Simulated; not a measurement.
Given:

Si2W:
```xyz
3
Lattice="-1.5929 1.5929 3.8862 1.5929 -1.5929 3.8862 1.5929 1.5929 -3.8862" Properties=species:S:1:pos:R:3 pbc="T T T"
Si     0.0000     0.0000     2.6014
Si     0.0000     0.0000     5.1711
W      0.0000     0.0000     0.0000
```

This is the LDA-relaxed structure.

All from plane-wave PAW LDA, unless another level is named. Estimate the electronic character.

metallic (no gap).

And the density of states at the Fermi level?

0.07 states/eV per atom (mean over ±0.08 eV).

What about the formation energy from the elements (no fitted shifts)?

-0.44 eV/atom.

Space group I4/mmm (MoSi2 or CaC2 type). The LDA relaxation kept the symmetry of its start. No spin polarisation was allowed. The references are the lowest solids computed at this level, not always the standard phases. Spin–orbit coupling is left out wherever it is not named.

Potentials: the earlier of the program's two PAW sets. The files were generated under PBE; for other functionals the program regenerates the frozen cores, and for LDA and PBEsol the local potential too.
